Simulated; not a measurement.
Input:

Input:
```yaml
crystal:
  lattice:
    - [-2.147185125, 2.147185125, 3.9817187857]
    - [2.147185125, -2.147185125, 3.9817187857]
    - [2.147185125, 2.147185125, -3.9817187857]
  atoms:
    - { symbol: Pb, position: [0.0, 0.0, 0.0] }
    - { symbol: F, position: [0.7525542189, 0.7525542189, 0.0] }
    - { symbol: F, position: [0.2474457811, 0.2474457811, 0.0] }
    - { symbol: F, position: [0.5, 0.0, 0.5] }
    - { symbol: F, position: [0.0, 0.5, 0.5] }
kpoints:
  mp_grid: { grid: [9, 9, 9] }
hamiltonian:
  xc: r2scan
  pseudopotentials: { kind: paw }
scf:
  occupations: { method: gaussian, width: 0.01 }
relax:
  f_tol: 0.01
  max_steps: 60
  cell: { stress_tol: 0.015 }
output: { eigenvalues: true }
```

Output (shortened):

```
Pseudopotential: Pb, paw, valence charge 14
Pseudopotential: F, paw, valence charge 7
Functional definition: r2SCAN
Crystal: 5 atoms, lattice volume = 73.429 Å³
Basis set: ecut = 500 eV, 1879 PW (Γ), exchange–correlation on 160×160×160 points (64 copies of the dense FFT grid, shifted against one another)
Bands: 26, of which v1, the nominal top of the filled ones, is band 21 counted from 1 (20 counted from 0)
Symmetry: 16 space group operations
Space group: I4/mmm (ITA 139), of the structure as read, at distance tolerance 4.2e-5 Å
k-points: 75 of 729
SCF iter   1: F=—  HF=-15158.430813 eV  |F-HF|=—  |Δ(HF+E_count)|=         —  Δρ=1.15e-2  dr2=7.29e-2  dr2_τ=1.31e-1  ethr=1.77e-3  ⟨swp⟩=6.9  Hψ=9702  notcnv=0
preconditioner: auto → none
SCF iter   2: F=—  HF=-15158.472149 eV  |F-HF|=—  |Δ(HF+E_count)|=   4.13e-2  Δρ=6.70e-3  dr2=1.18e-2  dr2_τ=2.28e-3  ethr=1.74e-4  ⟨swp⟩=3.0  Hψ=4679  notcnv=0  defer=75
SCF iter   3: F=—  HF=-15158.470886 eV  |F-HF|=—  |Δ(HF+E_count)|=   1.26e-3  Δρ=2.60e-3  dr2=3.68e-3  dr2_τ=3.53e-4  ethr=2.80e-5  ⟨swp⟩=3.0  Hψ=3845  notcnv=0  defer=75
SCF iter   4: F=—  HF=-15158.470397 eV  |F-HF|=—  |Δ(HF+E_count)|=   4.89e-4  Δρ=1.30e-3  dr2=8.34e-4  dr2_τ=8.64e-5  ethr=8.76e-6  ⟨swp⟩=2.9  Hψ=3065  notcnv=0  defer=75
SCF iter   5: F=—  HF=-15158.470214 eV  |F-HF|=—  |Δ(HF+E_count)|=   1.83e-4  Δρ=2.36e-4  dr2=1.18e-5  dr2_τ=3.31e-6  ethr=1.99e-6  ⟨swp⟩=2.0  Hψ=2933  notcnv=0  defer=75
SCF iter   6: F=—  HF=-15158.470215 eV  |F-HF|=—  |Δ(HF+E_count)|=   5.52e-7  Δρ=6.09e-5  dr2=7.59e-7  dr2_τ=2.27e-7  ethr=2.82e-8  ⟨swp⟩=2.0  Hψ=3361  notcnv=0  defer=75
SCF iter   7: F=-15158.470215 eV  HF=-15158.470215 eV  |F-HF|=8.90e-9  |Δ(HF+E_count)|=   5.52e-7  Δρ=9.07e-6  dr2=1.52e-8  dr2_τ=3.23e-9  ethr=2.38e-10  ⟨swp⟩=10.4  Hψ=10032  notcnv=0
SCF 1 converged in 7 iterations: F = -15158.470215 eV  dr2 = 1.52e-8
relax step   1: F+E_penalty+E_count = -15158.47021523 eV  Δ(F+E_penalty+E_count) = +0.000e0 eV  max|allowed force component| = 3.138e-4 eV/Å  Δτ_max = 0.0000 Å  P = -0.009 GPa  Ω = 73.429 Å³  (7 SCF iters, dr2 threshold 1.00e-7 eV, accepted)
Crystal: 5 atoms, lattice volume = 73.429 Å³
iter 1 solved again at ethr=6.52e-8 eV; its pass at ethr=3.10e-3 eV (dr2=2.74e-5 eV) is discarded
SCF iter   1: F=—  HF=-15158.470214 eV  |F-HF|=—  |Δ(HF+E_count)|=         —  Δρ=9.17e-6  dr2=1.56e-8  dr2_τ=3.22e-9  ethr=6.52e-8  ⟨swp⟩=3.4  Hψ=15671  notcnv=0
preconditioner: auto → none
SCF iter   2: F=—  HF=-15158.470215 eV  |F-HF|=—  |Δ(HF+E_count)|=   1.24e-6  Δρ=4.26e-6  dr2=3.06e-9  dr2_τ=9.16e-10  ethr=3.73e-11  ⟨swp⟩=2.8  Hψ=3642  notcnv=0
SCF iter   3: F=—  HF=-15158.470215 eV  |F-HF|=—  |Δ(HF+E_count)|=   4.27e-9  Δρ=1.71e-6  dr2=1.49e-9  dr2_τ=1.41e-10  ethr=7.28e-12  ⟨swp⟩=2.0  Hψ=3522  notcnv=0
SCF iter   4: F=—  HF=-15158.470215 eV  |F-HF|=—  |Δ(HF+E_count)|=  2.33e-10  Δρ=5.83e-7  dr2=1.07e-10  dr2_τ=1.73e-11  ethr=3.54e-12  ⟨swp⟩=2.0  Hψ=2714  notcnv=0
SCF iter   5: F=-15158.470215 eV  HF=-15158.470215 eV  |F-HF|=5.46e-12  |Δ(HF+E_count)|=  3.46e-11  Δρ=1.26e-7  dr2=3.39e-12  dr2_τ=7.52e-13  ethr=1.00e-12  ⟨swp⟩=5.4  Hψ=9925  notcnv=0
SCF 2 converged in 5 iterations: F = -15158.470215 eV  dr2 = 3.39e-12
relax step   2: F+E_penalty+E_count = -15158.47021523 eV  Δ(F+E_penalty+E_count) = -2.490e-9 eV  max|allowed force component| = 2.673e-4 eV/Å  Δτ_max = 0.0000 Å  P = -0.008 GPa  Ω = 73.429 Å³  stress off target by 1.47e-2 GPa  SCF on the basis re-selected at …
basis re-selected at this cell: Δ(F+E_penalty+E_count) = -2.490e-9 eV, ΔP = +0.000 GPa vs the last step
the relaxation is at rest under the 16 symmetry operations that the run kept from its start: a minimum is not shown …
SCF converged after 5 iterations
Stability not checked: this state was not tested for a lower state beside it, because too few of the mixer's solves of this state at the end of the SCF gave a …
Free energy (F): -15158.470215 eV
Harris-Foulkes:  -15158.470215 eV  (|F-HF|=5.46e-12)
Internal energy: -15158.470215 eV  (E = F + TS)
E sigma→0 (E₀):  -15158.470215 eV
Fermi energy:    2.368702 eV
--- Per-component energies (eV) ---
  E_band       = -308.575043
  E_kinetic    = 1119.142106
  E_local      = -3683.948321  (includes V_loc(G=0)·N_el)
  E_nonlocal   = 649.737371
  E_hartree    = 1403.037966
  E_xc         = -515.949049
  E_vxc        = -597.348054  (∫ρ·V_xc dr)
  E_paw        = -11262.082333  (= ΣΔE_a)
  E_vpaw       = -646.161240  (= ΣTr[D̂ρ^β])
  E_aug_tail   = 0.004224  (compensation charges beyond the density's cutoff)
  E_vtau       = 43.922943  (kinetic-family band-sum trace: ∫τ·v_τ [+ j·A + Jᵃ·Aᵃ] dr)
  E_ewald      = -2869.252116
  E_core_change = 0.839936  (= ΣΔE_core)
  E_smearing   =  0.000000  (= −TS)
  E_closure    = 0.000000  (closes the sum)
  Σ components = -15158.470215   (vs F -15158.470215, Δ=0.00e0)
  [band-id]    e_kinetic+e_local+e_nonlocal+2·e_hartree+e_vxc+e_vpaw+e_augmentation_tail+e_vtau = -308.575039   (vs E_band -308.575043, Δ=3.66e-6)
--- Forces (eV/Å), atoms counted from 1 ---
  atom   1  Pb     0.00000000     0.00000000     0.00000000
  atom   2  F      0.00000000     0.00000000    -0.00026728
  atom   3  F      0.00000000     0.00000000     0.00026728
  atom   4  F      0.00000000     0.00000000     0.00000000
  atom   5  F      0.00000000     0.00000000     0.00000000
  max |Σ_I F_I| component: 9.76e-19 eV/Å
--- Stress (GPa, compression-positive) ---
       -0.014651       0.000000       0.000000
        0.000000      -0.014651       0.000000
        0.000000       0.000000       0.003904
  P = ⅓ Tr σ = -0.0085 GPa (-0.085 kbar)
--- Band table (eV; the first three rows and the last of 75) ---
  k-point 0: bands = ["-20.9670", "-20.7139", "-20.4784", "-19.8361", "-13.2005", "-13.1835", "-13.1835", "-12.5214", "-12.4653", "-2.8173", "-2.8173", "-2.4478", "-1.9603", "-0.1993", "-0.1993", "-0.1481", "0.1605", "0.1605", "0.3115", "0.8101", "0.8101", …
  k-point 1: bands = ["-20.9216", "-20.6877", "-20.4701", "-19.8474", "-13.2079", "-13.1877", "-13.1854", "-12.6240", "-12.5711", "-3.8988", "-2.5123", "-1.8882", "-1.3461", "-0.3194", "-0.2779", "-0.1413", "0.2482", "0.2910", "0.3232", "0.6549", "0.8129", …
  k-point 2: bands = ["-20.8013", "-20.6194", "-20.4510", "-19.8759", "-13.2269", "-13.1982", "-13.1904", "-13.0028", "-12.7040", "-4.9398", "-1.7285", "-1.6936", "-0.5587", "-0.4620", "-0.3402", "0.0117", "0.2128", "0.3569", "0.4939", "0.5403", "0.8149", …
  k-point 74: bands = ["-20.8436", "-20.7044", "-20.3948", "-20.0326", "-13.2031", "-13.1759", "-13.1721", "-12.5980", "-12.5083", "-3.6295", "-2.9495", "-2.0932", "-1.1387", "-0.5192", "-0.3428", "-0.2628", "-0.0116", "0.3500", "0.3783", "0.8953", "0.9244", …
--- Relaxed structure (1 steps of the walk, 1 accepted, 1 SCFs on fresh bases) ---
  F+E_penalty+E_count = -15158.47021523 eV   max|allowed force component| = 2.673e-4 eV/Å   (the final SCF, on the basis selected at the relaxed cell)
  cell:  # Å, volume = 73.4293 Å³
    - [-2.147185125, 2.147185125, 3.9817187857]
    - [2.147185125, -2.147185125, 3.9817187857]
    - [2.147185125, 2.147185125, -3.9817187857]
  atoms:
    - { symbol: Pb, position: [0.0, 0.0, 0.0] }
    - { symbol: F, position: [0.7525542188999998, 0.7525542188999998, 0.0] }
    - { symbol: F, position: [0.24744578109999998, 0.24744578109999998, 0.0] }
    - { symbol: F, position: [0.49999999999999994, 0.0, 0.49999999999999994] }
    - { symbol: F, position: [0.0, 0.49999999999999994, 0.49999999999999994] }
```

Cost: about 30 core-seconds (a rough figure) on shared cores.

The first step of the workflow began from a Materials Project structure, measured or hypothetical; the Crystallography Open Database files this formula in space group No. 139, but the cells were not matched. Its standing as an ambient phase is unchecked. Symmetry was held in the r²SCAN relaxation; its stability against distortions is not shown here. A crystal of weakly bound layers computed without a dispersion correction: the cell and the soft elastic constants depend strongly on that. Spin–orbit coupling is left out wherever it is not named.

Potentials: the later of the program's two PAW sets.

The program is a plane-wave DFT code.
